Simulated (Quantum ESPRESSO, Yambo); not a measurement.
**G0W0 results for CsICl₂ at -0.7 % isotropic strain**

```
CsICl2
1.0
    3.08395     1.78052     4.07326
   -3.08395     1.78052     4.07326
    0.00000    -3.56104     4.07326
Cl I Cs
2 1 1
Direct
  0.70753   0.70753   0.70753
  0.29247   0.29247   0.29247
  0.50000   0.50000   0.50000
  0.00000   0.00000   0.00000
```

The PBEsol cell relaxed from Materials Project entry mp-22990 was given an isotropic strain of -0.7 % on all lattice vectors, and the atoms were relaxed again.

Starting point: PBEsol (pw.x of Quantum ESPRESSO, ONCV potentials, no spin-orbit coupling). G0W0 in Yambo: 2×2×2 Γ-centred k mesh, 257 bands and a 8 Ry block in the screening, 257 bands in G with the Bruneval-Gonze terminator, plasmon pole fitted at 27.2 eV.

| Property | Result |
|---|---|
| PBEsol gap along the band path | 2.12 eV |
| PBEsol gap between the mesh's edge points (F → L) | 2.31 eV |
| G0W0 gap between the same points | 4.62 eV |
| PBEsol smallest direct gap on the mesh (at F) | 2.47 eV |
| G0W0 direct gap at that point | 4.82 eV |
| estimate of the fundamental G0W0 gap (path gap plus the correction; the mesh misses a band edge) | 4.43 eV |

```csv
k point,band,E PBEsol (eV),E QP (eV),shift (eV),Z
Γ,VB,-1.06,-2.57,-1.52,0.80
Γ,CB,2.68,3.62,0.94,0.81
L,VB,-0.28,-1.73,-1.45,0.81
L,CB,2.31,3.18,0.87,0.81
F,VB,0.00,-1.44,-1.44,0.81
F,CB,2.47,3.38,0.91,0.81
```

Energies count from the PBEsol valence-band maximum.

Convergence of the G0W0 settings was not tested. The k mesh is coarse.

Spin-orbit coupling is left out, which matters for elements this heavy: edges can move by tenths of an eV.
